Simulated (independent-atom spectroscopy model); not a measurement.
Calculated thin-foil intensities (RBEB ionisation, xraylib yields and rates) for an ideal detector. Only a fixed set of main lines is modelled (Kα, Kβ; from Sc Lℓ, Lη, Lα, Lβ1-4,6,15, Lγ1-3; from Gd Mα and Mβ, which are rough), and Siegbahn partners within 80 eV are merged at their weighted mean. Lines under 0.5 % are left out. Conditions: 120 keV beam, spectrum up to 40 keV.

Task: Every element of the compound shows at least one peak. Which elements are present, and in what ratio?

| energy (keV) | relative intensity |
| --- | --- |
| 0.851 | 5.9 |
| 0.868 | 1.6 |
| 1.645 | 100.0 |
| 1.699 | 29.6 |
| 1.837 | 41.7 |
| 1.901 | 12.9 |
| 6.960 | 2.3 |
| 7.472 | 5.8 |
| 7.604 | 0.72 |
| 7.893 | 50.3 |
| 8.139 | 0.56 |
| 8.265 | 0.78 |
| 8.646 | 15.1 |
| 8.905 | 4.0 |
| 9.023 | 0.54 |
| 9.023 | 21.3 |
| 9.163 | 5.2 |
| 9.346 | 8.7 |
| 9.845 | 0.93 |
| 10.010 | 6.4 |
| 10.159 | 1.1 |
| 10.274 | 2.7 |
| 10.516 | 3.9 |
| 10.866 | 2.3 |
| 11.685 | 1.2 |
| 12.050 | 0.53 |

In this model the signal per atom, relative to the largest, is 0.532 for the peak at 0.851, 1.00 for the peak at 1.645, 0.939 for the peak at 1.837.

Result: Hf₉Re₄Ni. Assignments: 0.851 Ni Lα1,2, 0.868 Ni Lβ1, 1.645 Hf Mα1,2, 1.699 Hf Mβ, 1.837 Re Mα1,2, 1.901 Re Mβ, 6.960 Hf Lℓ, 7.472 Ni Kα1,2, 7.604 Re Lℓ, 7.893 Hf Lα1,2, 8.139 Hf Lη, 8.265 Ni Kβ1,3, 8.646 Re Lα1,2, 8.905 Hf Lβ4, 9.023 Hf Lβ6, 9.023 Hf Lβ1, 9.163 Hf Lβ3, 9.346 Hf Lβ2,15, 9.845 Re Lβ4, 10.010 Re Lβ1, 10.159 Re Lβ3, 10.274 Re Lβ2,15, 10.516 Hf Lγ1, 10.866 Hf Lγ2,3, 11.685 Re Lγ1, 12.050 Re Lγ2,3. Intensity over signal per atom gives Ni 5.9/0.532 ≈ 11, Hf 100.0/1.00 ≈ 100, Re 41.7/0.939 ≈ 44, in the ratio 1 : 9 : 4.
